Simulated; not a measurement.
# PaRh3 in the TiAl3-type structure

Computed with an electronic-structure code (plane waves, PAW, 420 eV cutoff): PBEsol, scalar-relativistic, collinear spin, 12×12×12 k-mesh, Gaussian smearing of 0.05 eV. The datasets are the program's generated set soft_2.

```
CELL_PARAMETERS angstrom
-2.01091 2.01091 3.95652
2.01091 -2.01091 3.95652
2.01091 2.01091 -3.95652
ATOMIC_POSITIONS crystal
Pa 0.00000 0.00000 0.00000
Rh 0.50000 0.50000 0.00000
Rh 0.75000 0.25000 0.50000
Rh 0.25000 0.75000 0.50000
```

The start was a prototype's sites filled with these elements. The Crystallography Open Database lists the compound in space group Pm-3m, so this is a trial structure.

Magnetic state: non-magnetic, site spin moments none.

Cell and atoms are those of this level's equilibrium.

Path: Γ–X–P–N–Γ–M–S | S0–Γ | X–R | G–M, with Γ = (0.000, 0.000, 0.000), X = (0.000, 0.000, 0.500), P = (0.250, 0.250, 0.250), N = (0.000, 0.500, 0.000), M = (0.500, 0.500, -0.500), S = (0.315, 0.685, -0.315), S0 = (-0.315, 0.315, 0.315), R = (-0.129, 0.129, 0.500), G = (0.500, 0.500, -0.129) in reciprocal vectors of the calculation's cell.

Levels between -5 and 3 eV from the Fermi level at the path's named points (both spins alike):
```tsv
point	below E_F (eV)	above E_F (eV)
Γ	-4.53 -3.91 -3.14 -3.14 -2.75 -2.75 -2.31 -2.10 -1.96 -1.96 -0.91 -0.59	0.63 0.94 0.94 1.23 1.26 1.76 1.88 1.88
X	-3.93 -3.32 -3.31 -3.13 -2.84 -2.79 -2.64 -2.13 -2.11 -2.03 -1.79 -1.55 -0.74 -0.08	0.91 1.16 1.17 1.36 1.69 1.82 2.18 2.76
P	-4.85 -4.85 -4.27 -3.09 -3.09 -2.85 -2.57 -2.53 -2.36 -2.36 -1.70 -0.98 -0.89 -0.53 -0.53	0.34 1.28 1.28 1.46 1.46 1.46 2.03 2.30
N	-4.38 -4.12 -4.12 -3.81 -3.55 -3.46 -3.24 -3.09 -3.00 -2.62 -2.53 -2.07 -1.95 -1.26 -0.96 -0.14	0.36 0.73 1.41 1.71 1.75 1.92 2.08 2.20 2.22 2.48
M	-4.31 -4.29 -4.17 -3.70 -1.91 -1.91 -1.57 -0.75 -0.67 -0.40 -0.40 -0.01	0.63 1.00 1.00 1.37 1.83 1.83 1.85 2.21
S and S0	-4.78 -4.66 -4.60 -4.15 -3.68 -3.33 -3.28 -2.88 -2.81 -2.54 -2.27 -1.66 -1.46 -1.45 -0.48 -0.45	0.03 0.85 1.69 1.81 1.83 1.90 1.92 2.13 2.29
R and G	-3.77 -3.73 -3.58 -3.50 -2.89 -2.85 -2.67 -2.43 -2.21 -2.10 -1.20 -0.96 -0.82 -0.39	1.02 1.09 1.25 1.51 1.78 2.07 2.15 2.17 2.62
```

Question: By these bands, is it a metal or an insulator, and if it has a gap, where are the band edges on this path?

Answer: A metal: bands cross the Fermi level.

Scalar-relativistic only: spin–orbit splittings of the heavy atoms' levels are missing. The run wasn't fully tested for a lower electronic state. The starting moments died out; a magnetic state reached from other starts isn't excluded.

The run behind this (4 atoms in its input, 2 SCF iterations) took 51 s on 4 threads (processor not recorded). The program was a development build.
